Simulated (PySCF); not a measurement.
A molecule has these computed properties:

| Property | Result |
|---|---|
| highest occupied level (PBE/def2-TZVP, PySCF; gas phase, geometry PBE0-D3(BJ)/def2-SVP) | -5.44 eV |
| orbital gap (PBE/def2-TZVP, PySCF; gas phase, geometry PBE0-D3(BJ)/def2-SVP) | 2.85 eV |
| dipole moment (PBE/def2-TZVP, PySCF; gas phase, geometry PBE0-D3(BJ)/def2-SVP) | 1.86 D |
| mean static polarisability (PBE0/def2-TZVP, PySCF; gas phase, geometry PBE0-D3(BJ)/def2-SVP) | 74.9 bohr³ |
| dipole moment (PBE0/def2-TZVP, PySCF; gas phase, geometry PBE0-D3(BJ)/def2-SVP) | 1.98 D |
| orbital gap (PBE0/def2-TZVP, PySCF; gas phase, geometry PBE0-D3(BJ)/def2-SVP) | 5.34 eV |
| mean static polarisability (PBE/def2-TZVP, PySCF; gas phase, geometry PBE0-D3(BJ)/def2-SVP) | 78.5 bohr³ |
| highest occupied level (PBE0/def2-TZVP, PySCF; gas phase, geometry PBE0-D3(BJ)/def2-SVP) | -6.85 eV |

Problem. Which substance is it?
A. C2H6O2Si2 (SMILES O=C1C[SiH2]O[SiH2]1)
B. C2H6FNbO (SMILES [CH3][Nb]([CH3])(=[O])[F])
C. C2H8O3Si (SMILES COC[SiH](O)O)
D. C2H6ClInO (SMILES C[CH2][In]([OH])[Cl])

Solution. A, C2H6O2Si2 (SMILES O=C1C[SiH2]O[SiH2]1). The others differ: C2H8O3Si (SMILES COC[SiH](O)O) has orbital gap 5.91 eV (PBE/def2-TZVP, PySCF; gas phase, geometry B3LYP-D3(BJ)/def2-SVP) and highest occupied level -6.20 eV (PBE/def2-TZVP, PySCF; gas phase, geometry B3LYP-D3(BJ)/def2-SVP); C2H6ClInO (SMILES C[CH2][In]([OH])[Cl]) has orbital gap 4.61 eV (PBE/def2-TZVP, PySCF) and highest occupied level -6.82 eV (PBE/def2-TZVP, PySCF); C2H6FNbO (SMILES [CH3][Nb]([CH3])(=[O])[F]) has orbital gap 4.15 eV (PBE/def2-TZVP, PySCF) and dipole moment 2.56 D (PBE/def2-TZVP, PySCF).
